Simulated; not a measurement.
## ZrO$_{2}$: computed property card

ZrO2:
Space group Pbca (No. 61); a = 5.552 Å, b = 9.985 Å, c = 5.779 Å, α = 90.00°, β = 90.00°, γ = 90.00°

```json
[
 {"atom": "Zr", "site": "8c", "symmetry": "1", "x": "0.1481", "y": "0.3702", "z": "0.4069"},
 {"atom": "O", "site": "8c", "symmetry": "1", "x": "0.3300", "y": "0.4853", "z": "0.1553"},
 {"atom": "O", "site": "8c", "symmetry": "1", "x": "0.4759", "y": "0.2681", "z": "0.3761"}
]
```

Space group Pbca (No. 61); conventional cell a = 5.552 Å, b = 9.985 Å, c = 5.779 Å, α = 90.00°, β = 90.00°, γ = 90.00°.

Method: r²SCAN in a plane-wave PAW code. Structure relaxed to zero pressure with the same functional. Other levels are named where they apply.

### Cell and energy

```
Quantity                                                       Result
-----------------------------------------------------  --------------
Volume per atom                                              13.35 Å³
Density                                                    5.11 g/cm³
Formation energy from the elements (no fitted shifts)  -3659 meV/atom
```

### Electronic structure

```
Quantity                                                                        Result
------------------------------------------------  ------------------------------------
Band gap                                                              4.37 eV (direct)
Valence-band maximum                                                              at Γ
Conduction-band minimum                                                           at Γ
Electron effective mass                           0.56, 1.1, 3.5 mₑ (principal values)
Electron effective mass with spin–orbit coupling  0.56, 1.1, 3.5 mₑ (principal values)
Hole effective mass                                1.7, 1.7, 1.8 mₑ (principal values)
Hole effective mass with spin–orbit coupling       1.7, 1.7, 1.8 mₑ (principal values)
HSE06 gap on the r²SCAN cell                                                   5.44 eV
Gap with spin–orbit coupling                                                   4.37 eV
```

### Charges

```
Quantity                              Value
-------------  ----------------------------
Bader charges  Zr +2.70, O -1.36 to -1.33 e
```

A made-up cell: these elements were put on the sites of a structure type; the Crystallography Open Database copy checked does not list it. It is not the phase usual at ambient conditions (space group No. 14). The r²SCAN relaxation kept the symmetry of its start; whether a distortion lowers the energy is not shown. No spin polarisation was allowed. The references are the lowest solids computed at this level, not always the standard phases (solids in place of the gases). Spin–orbit coupling is left out wherever it is not named.

Potentials: the later of the program's two PAW sets.
